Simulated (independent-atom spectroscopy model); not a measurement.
**Angle-resolved photoemission from 1.4 nm TaN on SiC**

Model calculation of the angle-resolved photoelectron peak ratio of a uniform film on a substrate, with effective attenuation lengths from TPP-2M inelastic mean free paths (nominal band gaps) corrected for elastic scattering by the single-scattering albedo, Dirac-Hartree-Slater cross sections, magic-angle geometry in the dipole approximation. Angles are from the surface normal. Film TaN (13.99 g/cm³) on SiC (3.21 g/cm³), photon energy 9251.7 eV, peaks Ta 3p3/2 (film) and Si 1s (substrate).

Attenuation lengths: 6.17 nm for the film peak in the film, 6.44 nm for the substrate peak in the film and 11.2 nm in the substrate.

The ratio is R = R∞·[1 − exp(−d/(L_f cos θ))]/exp(−d/(L_s cos θ)), with L_f and L_s the first two lengths and R∞ = 2.290 the ratio of the bulk signals, which holds the third.

```
emission angle (°)  film/substrate ratio
                 0                 0.578
                10                 0.588
                20                 0.619
                30                 0.679
                40                 0.780
                45                 0.855
                50                 0.955
                55                  1.09
```
